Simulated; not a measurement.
Ca3AsN, first-principles data

Ca3AsN:
```
Ca3AsN
1.0
    4.64399     0.00000     0.00000
    0.00000     4.64399     0.00000
    0.00000     0.00000     4.64399
Ca As N
3 1 1
Direct
  0.50000   0.50000   0.00000
  0.00000   0.50000   0.50000
  0.50000   0.00000   0.50000
  0.00000   0.00000   0.00000
  0.50000   0.50000   0.50000
```

Space group Pm-3m (No. 221), anti-perovskite; conventional cell a = b = c = 4.644 Å, α = β = γ = 90.00°.

Method: LDA in a plane-wave PAW code. The cell and atoms are relaxed at this level. Other levels are named where they apply.

### Cell and energy

| Quantity | Result |
|---|---|
| Volume per atom | 20.03 Å³ |
| Density | 3.47 g/cm³ |
| Formation energy from the elements (no fitted shifts) | -1284 meV/atom |

### Electronic structure

| Property | Result |
|---|---|
| Band gap | 0.54 eV (direct) |
| Valence-band maximum | at Γ |
| Conduction-band minimum | at Γ |
| Electron effective mass, band 1 of 2 at the edge | 0.83 along [100], 0.33 along [110], 0.21 along [111] (mₑ) |
| Electron effective mass, band 2 of 2 at the edge | 0.12 along [100], 0.15 along [110], 0.21 along [111] (mₑ) |
| Hole effective mass, band 1 of 3 at the edge | 0.35 along [100], 0.35 along [110], 0.26 along [111] (mₑ) |
| Hole effective mass, band 2 of 3 at the edge | 0.35 along [100], 0.23 along [110], 0.26 along [111] (mₑ) |
| Hole effective mass, band 3 of 3 at the edge | 0.089 along [100], 0.10 along [110], 0.11 along [111] (mₑ) |

### Mechanics

| Quantity | Result |
|---|---|
| Bulk modulus (Birch–Murnaghan fit) | 71.9 GPa |
| Pressure derivative B′ | 4.1 |
| Elastic constants (relaxed ions, GPa) | C11 = 168, C12 = 24.1, C44 = 52.4 |
| Mechanical stability | stable (all eigenvalues of C positive) |
| Hill bulk and shear moduli | 71.9 and 59.5 GPa |
| Young's modulus | 140 GPa |
| Poisson's ratio | 0.18 |
| Debye temperature from the elastic constants | 500 K |

### Dielectric response

| Item | Result |
|---|---|
| Electronic dielectric constant ε∞ (DFPT) | 9.90 |
| Static dielectric constant ε0 (ions relaxed, cell fixed) | 35.9 |
| Born charges (a third of the trace) | Ca +2.52, As -3.24, N -4.31 e |

### Phonons

| Item | Result |
|---|---|
| Highest zone-centre frequency (without LO–TO term) | 379 cm^-1 |
| Zone-centre stability | no imaginary mode at Γ |
| Dynamical stability on the path | unstable, down to 53i cm⁻¹ |

The first step of the workflow began from a Materials Project structure, measured or hypothetical; the Crystallography Open Database copy checked does not list it. COD files the formula under space group No. 62. Its standing as an ambient phase is unchecked. The LDA relaxation kept the symmetry of its start. The references are the lowest solids computed at this level, not always the standard phases (solids in place of the gases). Spin–orbit coupling is left out wherever it is not named.

Potentials: the later of the program's two PAW sets.
